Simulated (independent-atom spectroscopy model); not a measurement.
# Nb₃Pb: microprobe k-ratios

Material: Nb₃Pb, density 10.724 g/cm³ (from a cell in the Crystallography Open Database). k-ratios are calculated against notional pure-element standards by Monte Carlo with 8000 tracks; absorption is included, secondary fluorescence is not, and H to Be give no line.

Beam 25 keV at normal incidence, take-off angle 40°.

| line | mass share (%) | k-ratio | k / mass fraction | escaping fraction | mean depth (nm) |
| --- | --- | --- | --- | --- | --- |
| Nb Lα | 57.4 | 0.556 | 0.97 | 0.61 | 380 |
| Pb Mα | 42.6 | 0.434 | 1.02 | 0.66 | 380 |

Run: 0.97 s of CPU time on 1 thread of Intel(R) Xeon(R) Processor @ 2.60GHz (shared host), peak memory 0.87 GiB. The time includes the standards where they had not yet been cached.
